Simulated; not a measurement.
WO₃ (space group P4/nmm)

```
WO3
1.0
    5.30047     0.00000     0.00000
    0.00000     5.30047     0.00000
    0.00000     0.00000     3.96954
W O
2 6
Direct
  0.50000   0.00000   0.93002
  0.00000   0.50000   0.06998
  0.50000   0.00000   0.49186
  0.00000   0.50000   0.50814
  0.25000   0.25000   0.00000
  0.25000   0.75000   0.00000
  0.75000   0.75000   0.00000
  0.75000   0.25000   0.00000
```

The slice is a (-1 1 0) plane (indices of the conventional cell) through the point (0.000, 0.500, 0.508) (fractional), spanned by u = [001] and v = [110] in vectors of this cell: u (3.97 Å) and v (7.50 Å, at 90° to u). It covers one period; positions are fractions (u, v).

The numbers are results of r2SCAN (plane waves to 500 eV, PAW, scalar-relativistic), not measurements. k mesh 6×6×8. These are valence fields of a PAW run, semicore shells included where kept as valence: close to a nucleus they are smooth pseudo fields. Spin-orbit coupling is left out, though W is heavy. WO3 is run without spin polarisation. WO3 was relaxed with its symmetry unable to fall.

Q: Around which element is the density of the lowest conduction band (whole band as if filled, smooth part) largest on this plane?

A: W. Mean over a disc round each atom, of radius 0.45 times the shortest bond: W 0.030, O 0.010 e/Å³.

Q: Around which element is the density of the highest valence band (whole band, smooth part) largest on this plane?

A: O. Mean over a disc round each atom, of radius 0.45 times the shortest bond: O 0.034, W 0.001 e/Å³.

Q: What is the valence density on the shortest W–O line in this plane (1.74 Å), at its minimum between the atoms?

A: 1.68 e/Å³.

Q: Sketch the density of the lowest conduction band (whole band as if filled, smooth part) on this plane as a map.

A: 
```
|=-.  :+*..*-  .|
|=-. .-%@.:@+. .|
|..  .:== .=-   |
|     ...  ..   |
|               |
|      .        |
|      .  .     |
|        ..     |
|               |
|    ..  ...    |
|.  .== .==:. ..|
|-. :#%.-@#:. :=|
|-. .=+ :*=.  .-|
|               |
|-. .=+ :*=.  .-|
|-. :#%.-@#:. :=|
|.  .== .==:. ..|
|    ..  ...    |
|               |
|        ..     |
|      .  .     |
|      .        |
|               |
|     ...  ..   |
|..  .:== .=-   |
|=-. .-%@.:@+. .|
|=-.  :+*..*-  .|
|               |
```
Scale: ten equal steps from 0.000 (start of ' ') to 0.083 (end of '@'), in the order ' .:-=+*#%@'. Values: density of the lowest conduction band (whole band as if filled, smooth part) in e/Å³. The map has 15 points along u (one character each, u = 0 at the left) and 28 along v (v = 0 in the bottom row).
